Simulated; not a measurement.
CdS:
```
CELL_PARAMETERS angstrom
      4.12437     0.00000     0.00000
     -2.06219     3.57181     0.00000
      0.00000     0.00000     6.70978
ATOMIC_POSITIONS crystal
  Cd 0.66667 0.33333 0.50021
  Cd 0.33333 0.66667 0.00021
  S  0.66667 0.33333 0.87679
  S  0.33333 0.66667 0.37679
```

x, y and z are the axes in which the lattice vectors are written.

Give the high-frequency dielectric tensor and the Born effective charge tensors of the independent atoms from DFPT, plane-wave PAW PBEsol.


ε∞:
```
6.23  0.00  0.00
0.00  6.23  0.00
0.00  0.00  6.37
```
Z* of atom 1 (Cd), rows: field, columns: displacement, in e:
```
2.11  0.00  0.00
0.00  2.11  0.00
0.00  0.00  2.21
```
Z* of atom 3 (S), rows: field, columns: displacement, in e:
```
-2.11   0.00   0.00
 0.00  -2.11   0.00
 0.00   0.00  -2.21
```

Space group P6_3mc (wurtzite). The PBEsol relaxation kept the symmetry of its start. Scalar-relativistic: spin–orbit coupling is off unless named, which matters more the heavier the elements.

Potentials: the earlier of the program's two PAW sets. The files were generated under PBE; for other functionals the program regenerates the frozen cores, and for LDA and PBEsol the local potential too.
